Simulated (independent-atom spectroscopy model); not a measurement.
# LaNi₄B: neutron scattering length density

Material: LaNi₄B, density 7.657 g/cm³ (from a cell in the Crystallography Open Database). Calculated from tabulated bound coherent scattering lengths (real part) and cross sections, with absorption scaled as 1/v; nuclear scattering only.

Input settings:

```yaml
task: "neutron"
elements: ["La", "Ni", "B"]
counts: [1, 4, 1]
density: 7.657   # g/cm^3
wavelength: 4.0   # A
hydrogen: "none present"
```

Wavelength 4 Å.

| Property | Result |
| --- | --- |
| Scattering length density | 6.56 × 10⁻⁶ Å⁻² |
| Absorption coefficient | 21.2 cm⁻¹ |
| Incoherent coefficient | 0.283 cm⁻¹ |
| N × coherent cross section (no crystal structure) | 0.783 cm⁻¹ |
| 1/e length, absorption and incoherent | 0.466 mm |
| X-ray scattering length density at Cu Kα (rₑNΣf₁, Henke) | 54.3 × 10⁻⁶ Å⁻² |
